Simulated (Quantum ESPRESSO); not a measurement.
```
CELL_PARAMETERS angstrom
      3.13766     0.00000     0.00000
     -1.56883     2.83052     0.00000
      0.00000     0.00000    16.30000
ATOMIC_POSITIONS crystal
  Se 0.00092 0.00183 0.89647
  Se 0.00092 0.00183 0.10353
  Mo 0.33150 0.66300 0.00000
```

The PBEsol cell relaxed from Materials Project entry mp-1634 was given a uniaxial strain of -4 % along x, the other axes held, and the atoms were relaxed again, with the Coulomb interaction truncated along z.

Q: What does PBEsol (Quantum ESPRESSO, PseudoDojo norm-conserving, 86 Ry, without SOC) give for the electronic structure near the Fermi level?

A: The PBEsol gap is 1.48 eV; at least one edge lies off the plotted path, at a point of the SCF mesh. The smallest direct gap is 1.80 eV. The valence-band maximum lies 5.26 eV below the vacuum level. Spin-orbit splittings are left out.

Letters of k points follow the standard setting of the lattice, whose axes may be ordered differently from the printed cell.
